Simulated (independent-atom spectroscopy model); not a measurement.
**X-ray reflectivity of NiO / GaAs**

Model calculation of the specular X-ray reflectivity by Parratt recursion with Névot-Croce roughness and Henke factors; no beam divergence or background; θ is the grazing angle of incidence, not 2θ. Photon energy 17479.3 eV; layers from the top.

| layer | density (g/cm³) | thickness (nm) | roughness of its top (nm) |
| --- | --- | --- | --- |
| NiO | 5.83 | 7.38 | 0.43 |
| GaAs | 5.32 | substrate | 0.9 |

| θ (°) | log₁₀ R |
| --- | --- |
| 0.1 | -0.02 |
| 0.15 | -0.26 |
| 0.2 | -1.07 |
| 0.25 | -1.77 |
| 0.3 | -2.36 |
| 0.35 | -2.62 |
| 0.4 | -2.78 |
| 0.45 | -3.02 |
| 0.5 | -3.32 |
| 0.55 | -3.60 |
| 0.6 | -3.78 |
| 0.65 | -3.92 |
| 0.7 | -4.08 |
| 0.75 | -4.29 |
| 0.8 | -4.49 |
| 0.85 | -4.66 |
| 0.9 | -4.81 |
| 0.95 | -4.97 |
| 1 | -5.14 |
| 1.05 | -5.31 |
| 1.1 | -5.48 |
| 1.15 | -5.64 |
| 1.2 | -5.80 |
| 1.25 | -5.97 |
| 1.3 | -6.13 |
| 1.35 | -6.30 |
| 1.4 | -6.47 |
| 1.45 | -6.64 |
| 1.5 | -6.81 |
| 1.55 | -6.99 |
| 1.6 | -7.16 |
| 1.65 | -7.34 |
| 1.7 | -7.52 |
| 1.75 | -7.71 |
| 1.8 | -7.89 |
| 1.85 | -8.08 |
| 1.9 | -8.27 |
| 1.95 | -8.46 |
| 2 | -8.66 |
| 2.05 | -8.86 |

The reflectivity stays below one half from 0.2° on. Away from its ends the grid shows no minima deeper than 0.02 in log₁₀ R, and log₁₀ R is -8.9 at 2.05°.
